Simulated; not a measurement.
Polymorphs of C, each relaxed with the unnamed program at the r²SCAN+D4 level (PAW):

A: rhombohedral fullerene polymer, buckminsterfullerene cages covalently linked into sheets (R-3m, hexagonal axes)
a = 9.147 Å, b = 9.147 Å, c = 24.599 Å, α = 90.00°, β = 90.00°, γ = 120.00°

B: graphite (P6_3/mmc)
a = b = 2.453 Å, c = 6.767 Å, α = β = 90.00°, γ = 120.00°

```tsv
atom	site	symmetry	x	y	z
C	2b	-6m2	0.0000	0.0000	0.2500
C	2c	-6m2	0.3333	0.6667	0.2500
```

**Question.** Order them by energy per atom at 0 K (lowest first) at the level r²SCAN+D4.

**Answer.** B (+0 meV/atom), A (+439 meV/atom)

**Question.** Give each one's gap.

**Answer.** A 0.82 eV; B no gap.

Not the usual ambient phase: A. All cells were relaxed under the symmetry of their starts (and spin orders); stability against distortions was not tested throughout.

Energies hold the estimated change up to a 700 eV cutoff; steps of a few meV lie near the error of the meshes.

Potentials: the earlier of the program's two PAW sets. The files were generated under PBE; for other functionals the program regenerates the frozen cores, and for LDA and PBEsol the local potential too.
